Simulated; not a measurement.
TaAs:
```
CELL_PARAMETERS angstrom
      3.17893     0.00000     0.00000
      0.00000     3.17893     0.00000
      0.00000     0.00000     3.17893
ATOMIC_POSITIONS crystal
  Ta 0.00000 0.00000 0.00000
  As 0.50000 0.50000 0.50000
```

Relaxed with PBEsol. Special points in fractions of this cell's reciprocal vectors: Γ (0.000, 0.000, 0.000); X (0.000, 0.500, 0.000); M (0.500, 0.500, 0.000); R (0.500, 0.500, 0.500).

Q: List the band energies nearest the Fermi level at these points for PBEsol in a plane-wave PAW code.

A: In eV from the Fermi level; about four levels below and three above (degenerate sets whole), none deeper than 8.9 eV; points with the same levels are listed once.

```csv
k,below,above
Γ,-3.15 -3.15,0.05 0.05 0.05
X,-8.46 -2.41 -2.41 -2.13,2.57 3.89 5.67
M,-4.93 -4.93 -3.31,0.09 0.09 2.04
R,-6.60 -6.60 -6.60,3.08 3.08 3.08
```

Space group Pm-3m (CsCl type). A made-up cell: these elements were put on the sites of a structure type; neither database checked (COD, Materials Project) lists it. It is not the phase usual at ambient conditions (space group No. 109). Symmetry was held in the PBEsol relaxation; of distortions, only those at the zone centre were tested. No spin polarisation was allowed. Spin–orbit coupling is left out wherever it is not named.

Potentials: the earlier of the program's two PAW sets. The files were generated under PBE; for other functionals the program regenerates the frozen cores, and for LDA and PBEsol the local potential too.
